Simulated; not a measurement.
A starting guess for MgTi3N3O:

```yaml
crystal:
  lattice:
    - [2.99424, 0.00000, 0.00000]
    - [0.00000, 2.99424, 0.00000]
    - [0.00000, 0.00000, 8.46900]
  atoms:
    - { symbol: Ti, position: [0.00000, 0.00000, 0.00000] }
    - { symbol: N, position: [0.50000, 0.50000, 0.00000] }
    - { symbol: Ti, position: [0.50000, 0.50000, 0.25084] }
    - { symbol: N, position: [0.00000, 0.00000, 0.25084] }
    - { symbol: Ti, position: [0.00000, 0.00000, 0.50168] }
    - { symbol: N, position: [0.50000, 0.50000, 0.50168] }
    - { symbol: Mg, position: [0.50000, 0.50000, 0.75252] }
    - { symbol: O, position: [0.00000, 0.00000, 0.75252] }
```

Spin-polarised; directions of the starting spins, atom by atom: ↑ 0 ↑ 0 ↑ 0 0 0.

Problem. What pressure and largest force component does r²SCAN (plane waves, PAW) find here?

Solution. -0.1 GPa and 2.12 eV/Å.

Problem. Cell and atoms are relaxed under the start's symmetry. What changes?

Solution. The volume grows by 0.4 % and the energy changes by -35 meV/atom; space group P4/mmm (from P4mm). Structure at the end of this first relaxation, on a coarse k-mesh:
```yaml
crystal:
  lattice:
    - [2.97742, 0.00000, 0.00000]
    - [0.00000, 2.97742, 0.00000]
    - [0.00000, 0.00000, 8.60147]
  atoms:
    - { symbol: Ti, position: [0.00000, 0.00000, 0.01505] }
    - { symbol: N, position: [0.50000, 0.50000, 0.00022] }
    - { symbol: Ti, position: [0.50000, 0.50000, 0.25124] }
    - { symbol: N, position: [0.00000, 0.00000, 0.25125] }
    - { symbol: Ti, position: [0.00000, 0.00000, 0.48737] }
    - { symbol: N, position: [0.50000, 0.50000, 0.50234] }
    - { symbol: Mg, position: [0.50000, 0.50000, 0.75124] }
    - { symbol: O, position: [0.00000, 0.00000, 0.75138] }
```

The start of the workflow was typed in or built on a structure type; neither database checked (COD, Materials Project) lists it. Its standing as an ambient phase is unchecked. The cell was relaxed with r²SCAN under the symmetry of its start; whether a distortion lowers the energy is not shown. The workflow began spin-polarised and lost its moments.

Potentials: the earlier of the program's two PAW sets. The files were generated under PBE; for other functionals the program regenerates the frozen cores, and for LDA and PBEsol the local potential too.
